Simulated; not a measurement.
The relaxed structure here is a generated cell of TiSi: the first start was made by a random draw of sites in a space group, and the end was not matched to a known phase here, so it may be hypothetical.

One stationary structure of TiSi. Space group P6/mmm (No. 191). Level of theory: r2SCAN (plane waves to 500 eV, PAW, scalar-relativistic).

```xyz
2
Lattice="2.8026 0.0000 0.0000 -1.4013 2.4271 0.0000 0.0000 0.0000 5.0243" Properties=species:S:1:pos:R:3 pbc="T T T"
Si     0.0000     0.0000     0.0000
Ti     0.0000     0.0000     2.5122
```

- Volume per atom: 17.09 Å³
- Band gap: no gap (metallic)
- Density of states at the Fermi level: about 0.84 states/eV/atom (0.05 eV Fermi–Dirac broadening, 19×19×9 k-mesh)
- Shortest distances: Si–Ti 2.51 Å; Si–Si 2.80 Å; Ti–Ti 2.80 Å
- k-mesh: 19×19×9

Band energies at high-symmetry points (eV from the Fermi level; labels of this space group; no spin-orbit coupling), from −5 eV up to 1.6 eV:

```csv
point,energies
Γ,-4.20 -3.43 1.15 1.15 1.47
M,-1.79 -1.48 0.79
K,-4.96 -3.31 -3.31 -0.11 -0.11 0.72 0.72
A,-2.35 1.16 1.16
L,-2.53 -1.30 0.77 1.06
H,-3.98 -3.52 -3.52 -1.33 -0.35 -0.35
```

The calculation was run without spin polarisation, so magnetic order was not tested.

The run could not lose the symmetry of its start: the end is stationary, and may be a saddle point rather than a minimum.

All atoms sit on sites fixed by symmetry, so only the cell could relax.
